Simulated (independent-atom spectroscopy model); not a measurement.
**X-ray fluorescence of LuThB₈Rh₈**

Material: LuThB₈Rh₈, density 10.148 g/cm³ (from a DFT-relaxed cell). Calculated with the Sherman equation for a thick sample under monochromatic light: primary fluorescence only, ideal detector. Only a fixed set of main lines is modelled (Kα, Kβ; from Sc Lℓ, Lη, Lα, Lβ1-4,6,15, Lγ1-3; from Gd Mα and Mβ, which are rough), and Siegbahn partners within 80 eV are merged at their weighted mean. Lines under 1 keV or 0.3 % are left out.

Input settings:

```yaml
task: "xrf"
elements: ["Lu", "Th", "B", "Rh"]
counts: [1, 1, 8, 8]
density: 10.148   # g/cm^3
photon_energy: 30.0   # keV
incidence_angle: 90   # deg
take_off_angle: 30   # deg
```

Conditions: 30 keV photons, incidence 90°, take-off 30° from the surface.

| energy (keV) | assignment | relative intensity | depth (μm) |
| --- | --- | --- | --- |
| 2.696 | Rh Lα1,2 | 0.43 | 0.59 |
| 7.650 | Lu Lα1,2 | 0.51 | 2.1 |
| 8.709 | Lu Lβ1 | 0.46 | 2.9 |
| 11.118 | Th Lℓ | 0.32 | 4.0 |
| 12.809 | Th Lα2 | 0.76 | 5.5 |
| 12.968 | Th Lα1 | 6.8 | 5.6 |
| 15.619 | Th Lβ2,15 | 2.3 | 8.3 |
| 15.641 | Th Lβ4 | 0.70 | 8.3 |
| 16.202 | Th Lβ1 | 7.3 | 8.9 |
| 16.426 | Th Lβ3 | 0.58 | 7.5 |
| 18.980 | Th Lγ1 | 1.8 | 10 |
| 20.074 | Rh Kα2 | 52.1 | 10 |
| 20.216 | Rh Kα1 | 100.0 | 10 |
| 22.715 | Rh Kβ1,3 | 31.2 | 12 |
| 23.172 | Rh Kβ2 | 5.3 | 12 |

The depth is the 1/e sampling depth of each line in this geometry.

No peak is listed for B: its lines are not excited, lie outside the range or fall under the cut.
